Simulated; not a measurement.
# SnCl2 and its competing phases

Computed with DFT PBE, scalar-relativistic, plane waves, PAW. All cells share a 420 eV cutoff and Γ-centred k meshes spaced at most about 0.3 Å⁻¹ (2π included). No spin polarisation.

The zero of energy is the elements' standard structures at the same level (Cl₂ as a molecule); no fitted shifts are applied. The references include grey tin.

Temperature and zero-point effects are left out. Weakly bound directions are ill-defined at this level, which has no dispersion term (P-42_1m, Pnma), and this can change margins and order among such cells.

The competitors are the elements and 3 reference phases of this chemical system (from databases or known types: SnCl, SnCl2, SnCl4), relaxed at the same level; other known phases may be missing.

The candidate was reached from: random cell.

```cif
data_structure
_symmetry_space_group_name_H-M 'P-42_1m'
_symmetry_Int_Tables_number 113
_cell_length_a 6.8177
_cell_length_b 6.8177
_cell_length_c 4.0467
_cell_angle_alpha 90.000
_cell_angle_beta 90.000
_cell_angle_gamma 90.000
_cell_volume 188.09
loop_
_atom_site_label
_atom_site_type_symbol
_atom_site_symmetry_multiplicity
_atom_site_Wyckoff_symbol
_atom_site_fract_x
_atom_site_fract_y
_atom_site_fract_z
_atom_site_occupancy
Sn1 Sn 2 b 0.00000 0.00000 0.50000 1
Cl1 Cl 4 e 0.26044 0.76044 0.16251 1
```

Question: Where does it stand against these competitors?

Answer: Not the lowest form: another structure of the same formula lies lower. Its formation energy is -0.922 eV/atom. The lowest competing phase at this composition is this:

```json
{"phase": "SnCl2", "space group": "Pnma (No. 62)", "source": "Materials Project", "share of atoms": "1.0000", "ΔE_f (eV/atom)": "-1.047"}
```

The candidate lies 125 meV/atom above this phase. The candidate matches no cell in the subsets of the Crystallography Open Database and the Materials Project at hand. Checks: imaginary modes on a 1×1×2 q mesh (to 93i cm⁻¹). So it is a saddle point, neither stable nor metastable.
